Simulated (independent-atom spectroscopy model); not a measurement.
# X-ray reflectivity of LiNbO₃ / GaAs

Model calculation of the specular X-ray reflectivity by Parratt recursion with Névot-Croce roughness and Henke factors; no beam divergence or background; θ is the grazing angle of incidence, not 2θ. Photon energy 8047.8 eV; layers from the top.

| layer | density (g/cm³) | thickness (nm) | roughness of its top (nm) |
| --- | --- | --- | --- |
| LiNbO₃ | 4.08 | 6.52 | 0.4 |
| GaAs | 5.32 | substrate | 0.18 |

(θ (°), log₁₀ R): (0.100, -0.01), (0.150, -0.02), (0.200, -0.03), (0.250, -0.05), (0.300, -0.14), (0.350, -1.25), (0.400, -1.83), (0.450, -2.13), (0.500, -2.24), (0.550, -2.31), (0.600, -2.39), (0.650, -2.48), (0.700, -2.59), (0.750, -2.73), (0.800, -2.89), (0.850, -3.08), (0.900, -3.29), (0.950, -3.51), (1.000, -3.71), (1.050, -3.86), (1.100, -3.92), (1.150, -3.91), (1.200, -3.90), (1.250, -3.89), (1.300, -3.91), (1.350, -3.96), (1.400, -4.04), (1.450, -4.15), (1.500, -4.29), (1.550, -4.47), (1.600, -4.67), (1.650, -4.87), (1.700, -5.03), (1.750, -5.08), (1.800, -5.04), (1.850, -4.97), (1.900, -4.92), (1.950, -4.90), (2.000, -4.91), (2.050, -4.96)

The reflectivity stays below one half from 0.35° on. Away from its ends the grid shows 2 minima deeper than 0.02 in log₁₀ R, and log₁₀ R is -5.0 at 2.05°.
